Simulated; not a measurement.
## Settings compared: MnBi$_{2}$F$_{4}$

input.yaml:

```yaml
crystal:
  lattice:
    - [1.802959, 3.122813, 0.0]
    - [-1.802959, 3.122813, 0.0]
    - [0.0, -2.081875, 11.346672]
  atoms:
    - { symbol: Mn, position: [0.0, 0.0, 0.0] }
    - { symbol: Bi, position: [0.4249, 0.4249, 0.2747] }
    - { symbol: Bi, position: [0.5751, 0.5751, 0.7253] }
    - { symbol: F, position: [0.1333, 0.1333, 0.3999] }
    - { symbol: F, position: [0.8667, 0.8667, 0.6001] }
    - { symbol: F, position: [0.2944, 0.2944, 0.8832] }
    - { symbol: F, position: [0.7056, 0.7056, 0.1168] }
  symmetry: { tolerance: 0.0003 }
kpoints:
  mp_grid: { grid: [6, 6, 6], shift: [0, 0, 0] }
magnetization:
  spin_polarized: false
scf:
  occupations: { method: fermi_dirac }
hamiltonian:
  pseudopotentials: { kind: paw }
  xc: pbe
basis:
  ecutwfc: 420
output:
  forces: true
  stress: true
  eigenvalues: true
```

The command:

```bash
dft run input.yaml --threads 1 --pin off --max-ram 2560MiB --backend cpu --events-out ev --progress --plain --runs-dir out
```

Origin of the cell: a known structure type with other elements, at an estimated volume, so it need not be a known compound.

The smearing width isn't typed, so it takes its default of 0.1 eV.

Output of this run (shortened):

```
SCF iter   1: F=—  HF=-31919.854543 eV  Δρ=2.96e-2  dr2=2.40e0
SCF iter   2: F=—  HF=-31919.794229 eV  Δρ=1.17e-2  dr2=1.01e-1
SCF iter   3: F=—  HF=-31919.824192 eV  Δρ=2.49e-2  dr2=2.91e-1
SCF iter   4: F=—  HF=-31919.787109 eV  Δρ=4.91e-3  dr2=2.57e-2
SCF iter   5: F=—  HF=-31919.784783 eV  Δρ=7.49e-4  dr2=5.82e-4
SCF iter   6: F=—  HF=-31919.784821 eV  Δρ=2.42e-4  dr2=5.20e-5
SCF iter   7: F=—  HF=-31919.784782 eV  Δρ=1.64e-4  dr2=4.76e-5
SCF iter   8: F=—  HF=-31919.784780 eV  Δρ=2.72e-5  dr2=5.44e-7
SCF iter   9: F=—  HF=-31919.784781 eV  Δρ=1.07e-5  dr2=1.91e-7
SCF iter  10: F=-31919.784781 eV  HF=-31919.784781 eV  Δρ=2.25e-6  dr2=1.35e-8
SCF 1 converged in 10 iterations: F = -31919.784781 eV  dr2 = 1.35e-8
SCF converged after 10 iterations
Free energy (F): -31919.784781 eV
Harris-Foulkes:  -31919.784781 eV  (|F-HF|=1.06e-8)
Internal energy: -31919.457702 eV  (E = F + TS)
E sigma→0 (E₀):  -31919.621241 eV
Entropy (-TS):   -0.327079 eV (-46.726 meV/atom)
Fermi energy:    8.351518 eV
--- Per-component energies (eV) ---
  E_band       = -676.296096
  E_kinetic    = 1723.770216
  E_local      = -8220.246652  (includes V_loc(G=0)·N_el)
  E_nonlocal   = 1667.967663
  E_hartree    = 3065.141478
  E_xc         = -729.859811
  E_vxc        = -834.892353  (∫ρ·V_xc dr)
  E_paw        = -23431.373244  (= ΣΔE_a)
  E_vpaw       = -1143.178674  (= ΣTr[D̂ρ^β])
  E_aug_tail   = 0.007100  (compensation charges beyond the density's cutoff)
  E_ewald      = -5994.864452
  E_smearing   = -0.327079  (= −TS)
  Σ components = -31919.784781   (vs F -31919.784781, Δ=0.00e0)
--- Forces (eV/Å), atoms counted from 1 ---
  atom   1  Mn     0.000000    -0.000000     0.000000
  atom   2  Bi     0.000000     0.000000     0.291435
  atom   3  Bi     0.000000    -0.000000    -0.291435
  atom   4  F      0.000000    -0.000000    -0.034331
  atom   5  F      0.000000     0.000000     0.034331
  atom   6  F      0.000000     0.000000     1.497953
  atom   7  F      0.000000    -0.000000    -1.497953
  max |Σ_I F_I| component: 2.22e-16 eV/Å
--- Stress (GPa, compression-positive) ---
       -4.976535       0.000000      -0.000000
        0.000000      -4.976535       0.000000
       -0.000000       0.000000      -1.883279
  P = ⅓ Tr σ = -3.9454 GPa (-39.454 kbar)
```

The same input was run again with these changes:

1. `basis.ecutrho_ratio` default → 4
2. `scf.n_extra_bands` default → 8
3. `hamiltonian.hubbard` default → { sites: [{ species: Mn, l: d, u_eff: 5.0 }], double_counting: fll }
4. `basis.ecutrho_ratio` default → 0; `scf.max_iter` default → 100

```
 run            end  SCF iterations  P (GPa)  max force component (eV/Å)  moment (μB)  ΔE(σ→0) (meV/atom)
base      converged              10    -3.95                       1.498            –                   0
   1      converged              10    -3.95                       1.498            –                0.00
   2      converged              10    -3.95                       1.498            –                0.00
   3      converged              18    -3.34                       1.137            –                   –
   4  input refused               0        –                           –            –                   –
```

Energies are compared only where functional, datasets, charge and starting cell are the same.

Caveats of the base run: no spin polarisation, so a magnetic state may lie lower; no spin-orbit coupling, though heavy elements are present; the k mesh is coarse if the cell is a metal.

The base run ran for 7.6 s on 1 thread of Intel(R) Xeon(R) Platinum 8488C (Sapphire Rapids) (shared host), peak memory 0.51 GiB, from the program's own first density.
